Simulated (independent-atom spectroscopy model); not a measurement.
Model calculation of the specular X-ray reflectivity by Parratt recursion with Névot-Croce roughness and Henke factors; no beam divergence or background; θ is the grazing angle of incidence, not 2θ. Photon energy 10000 eV (λ = 1.2398 Å).

Q: A film of CeO₂ lies on SrTiO₃ (density 5.12 g/cm³, roughness 0.25 nm). What thickness, density and surface roughness give this curve?

```csv
θ (°),log₁₀ R
0.09,-0.03
0.13,-0.04
0.17,-0.06
0.21,-0.09
0.25,-0.15
0.29,-0.37
0.33,-1.08
0.37,-1.25
0.41,-1.51
0.45,-2.04
0.49,-2.01
0.53,-2.06
0.57,-2.47
0.61,-2.75
0.65,-2.59
0.69,-2.69
0.73,-3.12
0.77,-3.31
0.81,-3.09
0.85,-3.18
0.89,-3.63
0.93,-3.85
0.97,-3.56
1.01,-3.60
1.05,-4.04
1.09,-4.41
1.13,-4.02
1.17,-3.98
1.21,-4.38
1.25,-5.02
1.29,-4.49
1.33,-4.35
1.37,-4.67
1.41,-5.62
1.45,-5.01
1.49,-4.72
1.53,-4.94
1.57,-5.93
1.61,-5.61
1.65,-5.11
1.69,-5.20
1.73,-5.95
1.77,-6.37
1.81,-5.51
1.85,-5.47
1.89,-5.98
1.93,-7.10
1.97,-5.93
2.01,-5.76
2.05,-6.08
2.09,-6.92
2.13,-6.35
2.17,-6.06
2.21,-6.23
2.25,-6.76
2.29,-6.69
2.33,-6.37
2.37,-6.42
2.41,-6.75
2.45,-6.90
```

A: The curve was made with thickness 20.6 nm, density 7.1 g/cm³ and roughness 0.61 nm. In a fit the fringe spacing fixes the thickness, the fringe contrast, and the critical angle where the film's is the higher one, the density, and the decay at high angle the roughness. Three successive clear minima on this grid, from 1.93° to 2.25°, give λ/(2Δsin θ) ≈ 22 nm without a refraction correction.
